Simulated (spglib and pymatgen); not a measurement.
Ba2HfO4 structure problem

Ba$_{2}$HfO$_{4}$: tetragonal, a = 4.1606 Å, b = 4.1606 Å, c = 13.5558 Å, α = 90.00°, β = 90.00°, γ = 90.00°.

Question: Compute d for (322) and (203) and their interplanar angle.

Answer: d(322) = 1.138 Å, d(203) = 1.890 Å, angle between normals 35.4°; both lie in the zone [6 -5 -4].

Question: Compute d for (312) and (221) and their interplanar angle.

Answer: d(312) = 1.292 Å, d(221) = 1.462 Å, angle between normals 26.7°; both lie in the zone [-3 1 4].

Question: Compute d for (-1 0 3) and (1 0 -1) and their interplanar angle.

Answer: d(-1 0 3) = 3.061 Å, d(1 0 -1) = 3.977 Å, angle between normals 154.4°; both lie in the zone [010].

Structure: Materials Project mp-754363, relaxed with DFT. Analysis: spglib and pymatgen, 0.01 Å.
